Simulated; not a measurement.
The relaxed structure here is a generated cell of Li: the first start was made by placing the elements on the sites of a structure type, and the end was not matched to a known phase here, so it may be hypothetical. Known forms of Li include space group No. 229.

A relaxed structure of Li. Computed with r2SCAN (plane waves to 500 eV, PAW, scalar-relativistic).

```xyz
4
Lattice="5.3985 0.0000 0.0000 0.0000 5.3985 0.0000 0.0000 0.0000 2.9215" Properties=species:S:1:pos:R:3 pbc="T T T"
Li     1.0308     1.0308     0.0000
Li     3.7300     1.6685     2.1911
Li     1.6685     3.7300     0.7304
Li     4.3677     4.3677     1.4607
```

Find the space group and the Wyckoff positions (tolerance 0.01 Å).

Space group P4₁2₁2 (No. 92); a = b = 5.3985 Å, c = 2.9215 Å, α = β = γ = 90.00°

| atom | site | symmetry | x | y | z |
|---|---|---|---|---|---|
| Li | 4a | ..2 | 0.1909 | 0.1909 | 0.0000 |

Give the shortest distances between elements (the closest pairs, up to four, under 3.6 Å).

Li–Li 2.87 Å.

```yaml
volume_per_atom: 21.29 Å³
band_gap: no gap (metallic)
Density of states at the Fermi level: about 0.51 states/eV/atom (0.05 eV Fermi–Dirac broadening, 7×7×13 k-mesh)
```

No spin polarisation in the result.

The run could not lose the symmetry of its start: the end is stationary, and may be a saddle point rather than a minimum.
